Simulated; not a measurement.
**What a trial cell of LiWO3 relaxes into**

All numbers below come from DFT PBE, scalar-relativistic, plane waves, PAW. Cutoff 420 eV, Gaussian smearing, Γ-centred meshes. Cell and atoms relax first on a coarse mesh, the cell is then made exact in the group found at 0.06 to 0.08 Å, and last on a converged mesh; the steps can't lower the symmetry of their start. No spin polarisation.

Recipe of this trial structure of LiWO3: species swapped into a database cell of NaBiO3 (R-3, No. 148), with Li on the Na sites and W on the Bi sites. Its size is a rough estimate.

```xyz
10
Lattice="2.4971 1.4417 4.7033 -2.4971 1.4417 4.7033 0.0000 -2.8834 4.7033" Properties=species:S:1:pos:R:3 pbc="T T T"
Li    0.0000    0.0000   12.1542
Li    0.0000    0.0000    1.9556
W     0.0000    0.0000    9.2633
W     0.0000    0.0000    4.8466
O    -1.6217    0.2278    8.3417
O     0.6136   -1.5184    8.3417
O     1.0081    1.2906    8.3417
O     1.6217   -0.2278    5.7682
O    -1.0081   -1.2906    5.7682
O    -0.6136    1.5184    5.7682
```

Formation energies are uncorrected and refer to the elements' standard structures at the same level (O₂ as a molecule).

Problem. Which structure results?

Solution. The symmetry stays R-3 (No. 148). The end has the ilmenite type. The volume per atom grows by 6.9 %, from 10.2 to 10.9 Å³. The shortest distance goes from 1.88 Å (W–O) to 1.92 Å (W–O). Conventional cell: a = 5.058 Å, c = 14.708 Å. Li is surrounded by 3 O at 2.04 Å, 3 O at 2.30 Å, 1 W at 2.99 Å and 3 Li at 3.00 Å; W is surrounded by 3 O at 1.92 Å, 3 O at 2.07 Å, 3 W at 2.95 Å and 1 Li at 2.99 Å; O has 1 W at 1.92 Å, 1 Li at 2.04 Å, 1 W at 2.07 Å and 1 Li at 2.30 Å.

```xyz
10
Lattice="2.5289 1.4600 4.9025 -2.5289 1.4600 4.9025 0.0000 -2.9201 4.9025" Properties=species:S:1:pos:R:3 pbc="T T T"
Li    0.0000    0.0000   12.6015
Li    0.0000    0.0000    2.1060
W     0.0000    0.0000    9.6130
W     0.0000    0.0000    5.0945
O    -1.6745    0.1169    8.6715
O     0.7360   -1.5086    8.6715
O     0.9385    1.3917    8.6715
O     1.6745   -0.1169    6.0361
O    -0.9385   -1.3917    6.0361
O    -0.7360    1.5086    6.0361
```

Problem. How does it come out in energy, and is it a metal?

Solution. The energy over the elements is −2.00 eV/atom. The gap on the 6×6×6 mesh of the 10-atom cell is 0 eV (a metal).

The last run used Gaussian smearing of 0.10 eV. Spin–orbit coupling, which can matter for W, is left out. A structure relaxed within its symmetry needn't be a true minimum. Another cell of the same search, in R3c, lies 118 meV/atom lower, so this cell isn't the stable form at this level.

Wall-clock times with 10 atoms in the input, where recorded: PBE single point, 19 s; PBE cell relaxation (3 runs), 14 to 48 s each. They ran on one thread of Intel Xeon 6975P-C (Granite Rapids). Launch command: `dft run input.yaml --threads 1 --pin off --max-ram 2560MiB --backend cpu --events-out ev --progress --plain --runs-dir out`. Each time covers all that its run computed. The hosts were shared with other jobs. The program was a development build.
